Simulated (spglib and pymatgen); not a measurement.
Space group Pm-3m (No. 221); a = 2.9387 Å, b = 2.9387 Å, c = 2.9387 Å, α = 90.00°, β = 90.00°, γ = 90.00°

| atom | site | symmetry | x | y | z |
|---|---|---|---|---|---|
| Ti | 1a | m-3m | 0.0000 | 0.0000 | 0.0000 |
| Fe | 1b | m-3m | 0.5000 | 0.5000 | 0.5000 |

**Question.** What layers does a cut along (001) meet, and what is the surface unit cell?

**Answer.** Surface mesh 2.939 Å × 2.939 Å, angle 90.0°, area 8.64 Å². The stacking repeats (up to a lateral shift) every 2.939 Å. Layers (atoms within 0.1 Å grouped), per mesh:

```tsv
layer	height (Å)	atoms	gap to next (Å)
1	0.00	Fe	1.47
2	1.47	Ti	1.47
```

The structure is the DFT-relaxed one (GGA, GGA+U or r2SCAN) of Materials Project entry mp-305. (spglib and pymatgen; tolerance 0.01 Å.)
